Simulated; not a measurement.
**PrC (zincblende structure)**

The computed numbers are results of r²SCAN, scalar-relativistic (collinear spin) in a plane-wave PAW code at 500 eV, Γ-centred 10×10×10 mesh, 0.05 eV Gaussian smearing. The datasets are the program's generated set soft_2.

```yaml
crystal:
  lattice:
    - [0.00000, 2.76597, 2.76597]
    - [2.76597, 0.00000, 2.76597]
    - [2.76597, 2.76597, 0.00000]
  atoms:
    - { symbol: Pr, position: [0.00000, 0.00000, 0.00000] }
    - { symbol: C, position: [0.25000, 0.25000, 0.25000] }
```

The cell came from substitution into a structure type; no database entry of this phase was matched, which doesn't show that none exists.

Magnetic state: ferromagnetic, site spin moments Pr 1.57; C -0.41 μB.

Cell and atoms are those of this level's equilibrium.

The electronic state has lower symmetry than the lattice and leaves a non-hydrostatic stress of up to 0.3 GPa in this cell.

Path: Γ–X–U | K–Γ–L–W–X, with Γ = (0.000, 0.000, 0.000), X = (-0.500, -0.500, 0.000), U = (-0.375, -0.375, 0.250), K = (-0.375, 0.000, 0.375), L = (0.000, 0.000, 0.500), W = (-0.500, -0.250, 0.250) in reciprocal vectors of the calculation's cell.

Is it a metal or an insulator, and if it has a gap, where are the band edges on this path?

A metal: bands cross the Fermi level.

Bands as a text map, energy in eV from the Fermi level (dashes), each leg drawn with the same width, + spin up, o spin down, # both:
```
  4.86 |o +             + # o#ooo#  o+  o  #       #    
  4.57 |##               o  +#####oo+    #  ##   ##     
  4.29 | +               +o  +   +++      o   ###       
  4.00 |  o                oo             +             
  3.71 |  +              o+++              o            
  3.43 |                o+                 +o oooooo    
  3.14 |oooooooooooooooo ooooooooooooooooooooo      oooo
  2.86 |  o#ooooooooooooo ooo      ooooooooo#ooooooooooo
  2.57 |   o#oo####ooooo#o                   +##########
  2.29 |ooooo##oooo#####ooooooooooooooooooooo#+++++#oooo
  2.00 |oo##################ooooooo##########ooooooo####
  1.71 |++  ######oooooo####+++++++ ####################
  1.43 |  ##++++++++++++    #o    ##             +++++++
  1.14 |##++  ++++++++++++++++####++++++++++++++++++++++
  0.86 |+++++++++++++++++     +++   ++++++  ++++++++++++
  0.57 |++++            ++++++++++++++++++++            
  0.29 |    +  ooo       +                +           oo
  0.00 |--++--o#######+++-+++-----------++---ooooooooo##
 -0.29 |+++++#+++    oooo+++++++++++++++++++#++++++#++++
 -0.57 |    ++++++++++++#             +oo+##++   +#+++++
 -0.86 |    #         +++#+          +o  o    +++#      
 -1.14 |   #              #++       +#+++#######o       
 -1.43 | ++o             ####+   +++#ooooooooo##+       
 -1.71 |++o             +  +##++++##            o+      
 -2.00 |oo+          +##o  ooooooooo             o+     
 -2.29 |  o++     ++#o                            o#+   
 -2.57 |   oo+++++oo                                o#++
 -2.86 |     ooooo                                    oo
        Γ      X      UK       Γ       L       W       X
```

Without a U the open 4f shell is pinned at the Fermi level, an artefact: in the real crystal it splits into occupied and empty levels away from it, and its large orbital moment is missing here. No spin–orbit coupling, a notable omission for heavy elements. The run wasn't fully tested for a lower electronic state. The order of the orbitals lowers the symmetry, along an axis that is one of several equivalent ones. Site moments are of spin, integrated over atomic spheres. Only parallel moments were tried, so the real magnetic order may be another.

A lower state of the open shells can't be excluded, and forces and pressures are less sure for it.

Time and hardware: the r2SCAN single point behind this (2 atoms in its input) took 2.4 min on 2 threads of Arm Neoverse V2, with a peak memory of 2 GiB. Command: `dft run input.yaml --threads 2 --pin off --max-ram 2662MiB --backend cpu --events-out ev --progress --plain --runs-dir out`. The host was shared, and the program was a development build.
